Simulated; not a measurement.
**Guessed and relaxed cells of CdTe**

Recipe of this trial structure of CdTe: species swapped into a database cell of InSe (P6_3/mmc, No. 194), with Cd on the In sites and Te on the Se sites. Lengths were set from tabulated atomic sizes, so they are only a guess.

start:

Space group P6_3/mmc (No. 194). a = 4.159 Å, b = 4.159 Å, c = 17.933 Å, α = 90.00°, β = 90.00°, γ = 120.00°
| atom | site | symmetry | x | y | z |
| --- | --- | --- | --- | --- | --- |
| Cd | 4f | 3m. | 0.3333 | 0.6667 | 0.3303 |
| Te | 4f | 3m. | 0.3333 | 0.6667 | 0.5973 |

Method: DFT PBE, scalar-relativistic, plane waves, PAW. Cutoff 420 eV, Gaussian smearing, Γ-centred meshes. Cell and atoms relax first on a coarse mesh, the cell is then made exact in the group found at 0.06 to 0.08 Å, and last on a converged mesh; the steps can't lower the symmetry of their start. No spin polarisation.

end:

Space group P6_3/mmc (No. 194). a = 4.687 Å, b = 4.687 Å, c = 17.244 Å, α = 90.00°, β = 90.00°, γ = 120.00°
```csv
atom,site,symmetry,x,y,z
Cd,4f,3m.,0.3333,0.6667,0.4391
Te,4f,3m.,0.3333,0.6667,0.6157
```

The symmetry stays P6_3/mmc (No. 194). The volume per atom grows by 22.1 %, from 33.6 to 41.0 Å³. The shortest distance goes from 2.73 Å (Cd–Te) to 2.87 Å (Cd–Te). The ratio c/a of the conventional cell changes by a factor of 0.85.

For CdTe, the volume per atom is 41.0 Å³, the density is 4.9 g/cm³ and the energy over the elements is −0.374 eV/atom. The gap on the 6×6×2 mesh of the 8-atom cell is 0.88 eV.

Formation energies are uncorrected and refer to the elements' standard structures at the same level.

The last run used Gaussian smearing of 0.02 eV. No dispersion correction is applied, so the spacing and binding between layers, chains or molecules are poorly described. These runs have no spin–orbit coupling, which can matter for Te. Kohn–Sham gaps at this level usually fall short of measured ones. The missing spin–orbit coupling can work the other way here. The reference form of Te is held partly by dispersion forces, which this level lacks. A later test with randomly moved atoms ended 2 meV/atom lower on a coarse mesh, in Cc at a loose tolerance, which is no clear verdict on its stability. Another cell of the same search, in F-43m, lies 91 meV/atom lower, so this cell isn't the stable form at this level.

Timing: 3 of the runs behind this (PBE cell relaxation; inputs of 2 to 8 atoms) took 68 s to 3.9 min of wall time each, on one thread of Arm Neoverse V1. Launch command: `dft run input.yaml --threads 1 --pin off --max-ram 2560MiB --backend cpu --events-out ev --progress --plain --runs-dir out`. The hosts were shared, so the times are rough. The program was a development build.
